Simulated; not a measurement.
This run works on a generated trial structure, not on a known crystal.

Input and command of a plane-wave DFT calculation:

```yaml
crystal:
  lattice:
    - [4.0658811067, -5.3882591949, 0.0]
    - [4.0658811067, 5.3882591949, 0.0]
    - [0.0, 0.0, 3.6144139074]
  atoms:
    - { symbol: Er, position: [0.7704289927, 0.2295710073, 0.5] }
    - { symbol: Er, position: [0.2037956204, 0.2037956204, 0.0] }
    - { symbol: Er, position: [0.7962043796, 0.7962043796, 0.0] }
    - { symbol: Er, position: [0.2295710073, 0.7704289927, 0.5] }
    - { symbol: Br, position: [0.5, 0.5, 0.5] }
basis:
  ecutwfc: 770
kpoints:
  mp_grid: { grid: [6, 6, 10] }
hamiltonian:
  xc: pbe
  pseudopotentials:
    kind: paw
    paw: { Er: "pseudopotentials/pbe/nc/lanthanide_3plus/Er.nc.paw" }
scf:
  occupations: { method: gaussian, width: 0.1 }
output:
  forces: true
  stress: true
  eigenvalues: true
relax:
  adjacent_minimum: "off"
  f_tol: 0.01
  max_steps: 30
  cell: { stress_tol: 0.1, fix: [volume] }
```

```bash
dft run input.yaml --threads 1 --pin off --max-ram 2816MiB --backend cpu --events-out ev --progress --plain --runs-dir out
```

Processor: Intel(R) Xeon(R) Platinum 8259CL CPU @ 2.50GHz (Skylake/Cascade Lake), 1 thread, on a host shared with other jobs.

Problem. How long does it run, and how much memory does it take?

Solution. About 5.2 min, peak memory 0.99 GiB. It solves 31 bands at 78 k points (after reduction by symmetry) with about 7719 plane waves, in 24 SCF iterations over 4 ionic steps.

With its 4f electrons in the core of a norm-conserving potential, the lanthanide is trivalent by construction, without f bands, f moments or other valences.
